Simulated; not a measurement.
With the unnamed program at the PBE level (PAW), Cu2Se in the cubic phase (F-43m; Cu on 4c, Cu on 4b, Se on 4a) relaxes to a = 5.804 Å. Cu on 4c has 4 nearest neighbours from 2.51 Å (tetrahedral); Cu on 4b has 6 nearest neighbours from 2.90 Å (octahedral). Against the elements it lies at 0.042 eV/atom, with no fitted shifts.

Electronic character: metallic (no gap).

An equation-of-state fit gives a bulk modulus of 880 kbar.

The workflow started from an entry of the Crystallography Open Database (COD). Its standing as an ambient phase is unchecked. The PBE relaxation kept the symmetry of its start; whether a distortion lowers the energy is not shown. No spin polarisation was allowed. The references are the lowest solids computed at this level, not always the standard phases. Scalar-relativistic: spin–orbit coupling is off unless named, which matters more the heavier the elements.

Potentials: the later of the program's two PAW sets.
